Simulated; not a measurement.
Screening candidate structures of La2TaO5

All numbers below come from DFT PBE, scalar-relativistic, plane waves, PAW. Each cell gets a short relaxation within its symmetry: 420 eV, a coarse mesh through Γ, smearing of 0.15 eV, at most 16 steps to 0.08 eV/Å and 0.8 GPa. No spin polarisation. Energies are free energies per atom, good to about 0.1 eV/atom between metallic cells, end volumes are rough, and groups of ends are read at 0.1 Å.

The candidates are structure types from databases with the species swapped, cells proposed by chemical analogy and random cells on Wyckoff sites, with guessed sizes. Not shown: 1 further candidate, unfinished, in doubt or set aside.

| # | made from | sites | V start (Å³/atom) |
| --- | --- | --- | --- |
| 1 | random sites (P6/mmm) | La 2c; Ta 1a; O 4h, 1b | 16.7 |
| 2 | random sites (P6mm) | La 2b; Ta 1a; O 3c, 1a, 1a | 16.1 |
| 3 | random sites (P-3m1) | La 2c; Ta 1b; O 2d, 2d, 1a | 15.4 |
| 4 | random sites (P6/mmm) | La 2e; Ta 1a; O 2d, 1b, 2c | 18.9 |
| 5 | random sites (P4/mmm) | La 2g; Ta 1d; O 4j, 1c | 18.2 |
| 6 | random sites (I4/mmm) | La 4d; Ta 2b; O 8h, 2a | 17.7 |
| 7 | random sites (P-6m2) | La 2g; Ta 1a; O 2h, 3k | 15.8 |
| 8 | proposed by analogy (I4/m) | La 8h; Ta 4e; O 16i, 4d | 14.8 |
| 9 | Tb2Mg5Ag cell (R-3m) | La 6c; Ta 3a; O 6c, 6c, 3b | 18.3 |
| 10 | random sites (I4/mmm) | La 4c; Ta 2a; O 8f, 2b | 15.7 |
| 11 | proposed by analogy (I-4m2) | La 4e; Ta 2a; O 4f, 4e, 2d | 14.8 |
| 12 | random sites (I4/mmm) | La 4d; Ta 2a; O 8h, 2b | 15.5 |
| 13 | Cs2MnF5 cell (P4/mmm) | La 2e; Ta 1a; O 4j, 1b | 15.2 |
| 14 | proposed by analogy (Immm) | La 4i; Ta 2a; O 4j, 4i, 2d | 14.8 |
| 15 | proposed by analogy (Cmcm) | La 8f; Ta 4c; O 8f, 8f, 4c | 14.8 |

Task: Which candidates end lowest after the short relaxation, and how do the others rank?

Result: The lowest end has space group I4/m (No. 87) and 15.8 Å³/atom; only candidate 8 reaches it. The lowest start before relaxing, candidate 8, is that one.

| # | E start (eV/atom) | E end (eV/atom) | end group | V end (Å³/atom) | finished | same end as |
| --- | --- | --- | --- | --- | --- | --- |
| 8 | 0.26 | 0.00 | I4/m | 15.8 | yes | - |
| 15 | 0.90 | 0.11 | Cmcm | 17.1 | yes | - |
| 11 | 0.56 | 0.21 | I-4m2 | 14.9 | yes | - |
| 14 | 0.49 | 0.23 | Immm | 16.2 | yes | - |
| 9 | 2.11 | 0.27 | R-3m | 13.8 | stopped early | - |
| 13 | 1.53 | 0.35 | P4/mmm | 15.8 | yes | - |
| 3 | 3.54 | 0.83 | P-3m1 | 18.6 | stopped early | - |
| 6 | 2.66 | 1.09 | I4/mmm | 15.2 | yes | - |
| 12 | 2.40 | 1.09 | I4/mmm | 15.1 | yes | 6 |
| 10 | 1.93 | 1.70 | I4/mmm | 12.7 | yes | - |
| 2 | 2.55 | 1.71 | P6mm | 27.0 | yes | - |
| 4 | 2.68 | 2.39 | P6/mmm | 18.1 | yes | - |
| 7 | 3.72 | 2.47 | P-6m2 | 17.8 | yes | - |
| 1 | 3.26 | 2.96 | P6/mmm | 23.0 | yes | - |
| 5 | 4.89 | 3.35 | P4/mmm | 19.8 | yes | - |

Energies count from the lowest end; groups are read at 0.1 Å. Cells stopped early, at the step cap or the time limit, are upper bounds. Ends are matched loosely, so a merged end can be a slightly distorted copy, and ends listed apart can be strained forms of one structure.

These runs have no spin–orbit coupling, which can matter for Ta. The runs shown took about 29 CPU minutes on Intel(R) Xeon(R) Processor @ 2.50GHz (Skylake/Cascade Lake), a shared host. Some candidate types were left out of the draw beforehand, so a known form may be missing.
